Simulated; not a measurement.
# LaIn: a sweep of one setting

```xyz
2
Lattice="3.9541 0.0000 0.0000 0.0000 3.9541 0.0000 0.0000 0.0000 3.9541" Properties=species:S:1:pos:R:3 pbc="T T T"
La    1.9770    1.9770    1.9770
In    0.0000    0.0000    0.0000
```

Atom numbers follow the list: La1, In2.

The conventional cell has a = 3.954 Å, b = 3.954 Å, c = 3.954 Å, α = 90.00°, β = 90.00°, γ = 90.00°. La (atom 1) has 8 In at 3.42 Å as nearest neighbours. Around In (atom 2) lie 8 La at 3.42 Å.

The cell is the one relaxed in the Materials Project (mp-20582), not relaxed further here; entries there can be hypothetical.

Spin–orbit coupling is left out, though it moves levels of the heavy atoms by tenths of an eV or more.

Level of theory: DFT, r2SCAN, PAW with the program's default frozen-core files, scalar-relativistic.

Settings: a Γ-centred 10×10×10 k mesh, Fermi–Dirac smearing of 0.08 eV, cutoff 500 eV, no spin polarisation; the PAW files were made with PBE, and the program remakes their frozen cores for this functional. One setting is then changed at a time.

P includes the program's estimate of the Pulay (finite-basis) term, listed apart; without it the pressure would be far more sensitive to the cutoff.

```
PAW cutoff (eV)  free energy less the base's (meV/atom)  P (GPa)  Pulay term in P (GPa)
     500 (base)                                     0.0     0.19                   0.02
            150                                   29470    -3.52                 526.26
            200                                    4764     0.05                      ?
            250                                     645     0.56                  23.94
            300                                    67.1     0.28                   3.40
            800                                       ?     0.19                   0.01
```

(1) What belongs in the row "800", column "free energy less the base's (meV/atom)"?

(2) Fill in "Pulay term in P (GPa)" for the row "200".

Answers

(1) -1.3.

(2) 125.05.

Timing: 6 timed runs behind this (inputs of 2 atoms) took 3.4 to 22 s of wall time each (median 4 s), on one thread of Intel Xeon Platinum 8488C (Sapphire Rapids), where recorded. Launch command of the longest: `dft run input.yaml --threads 1 --pin off --max-ram 2048MiB --backend cpu --events-out ev --progress --plain --runs-dir out`. Some hosts were shared, and the program was a development build.
